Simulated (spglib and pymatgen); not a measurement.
Total pair distribution g(r) of the ideal crystal, all pairs weighted alike, broadened by a Gaussian of σ = 0.08 Å:

(r (Å), g(r)): (1.5, 0.00); (1.6, 0.05); (1.7, 0.77); (1.8, 2.36); (1.9, 1.52); (2.0, 0.21); (2.1, 0.01); (2.2, 0.00); (2.3, 0.05); (2.4, 0.99); (2.5, 4.32); (2.6, 3.96); (2.7, 0.76); (2.8, 0.03); (2.9, 0.01); (3.0, 0.30); (3.1, 1.79); (3.2, 2.20); (3.3, 0.58); (3.4, 0.15); (3.5, 0.63); (3.6, 1.01); (3.7, 0.63); (3.8, 0.19); (3.9, 0.78); (4.0, 2.47); (4.1, 2.19); (4.2, 0.49); (4.3, 0.03); (4.4, 0.00); (4.5, 0.01); (4.6, 0.33); (4.7, 1.85); (4.8, 2.50); (4.9, 0.99); (5.0, 0.82); (5.1, 2.63); (5.2, 2.32); (5.3, 0.52); (5.4, 0.51); (5.5, 1.07); (5.6, 1.24); (5.7, 0.74); (5.8, 0.15); (5.9, 0.42); (6.0, 0.91)

**Question.** To which candidate does the pair distribution belong?
(A) ZrB2, P6/mmm (No. 191), a = b = 3.1675 Å, c = 3.5524 Å, α = β = 90.00°, γ = 120.00°
(B) ZrGe, Pnma (No. 62), a = 7.0961 Å, b = 3.9151 Å, c = 5.4127 Å, α = β = γ = 90.00°
(C) ZrSi2, Cmcm (No. 63), a = 3.6835 Å, b = 14.8711 Å, c = 3.6732 Å, α = β = γ = 90.00°
(D) TiB2, P6/mmm (No. 191), a = b = 3.0259 Å, c = 3.2288 Å, α = β = 90.00°, γ = 120.00°

**Answer.** A, ZrB2, P6/mmm (No. 191), a = b = 3.1675 Å, c = 3.5524 Å, α = β = 90.00°, γ = 120.00°

Other candidates: TiB2, DFT-relaxed, Materials Project mp-1145; ZrSi2, DFT-relaxed, Materials Project mp-1515; ZrGe, DFT-relaxed, Materials Project mp-1025513.

The structure is the DFT-relaxed one (GGA, GGA+U or r2SCAN) of Materials Project entry mp-1472. By spglib and pymatgen, symprec 0.01 Å.
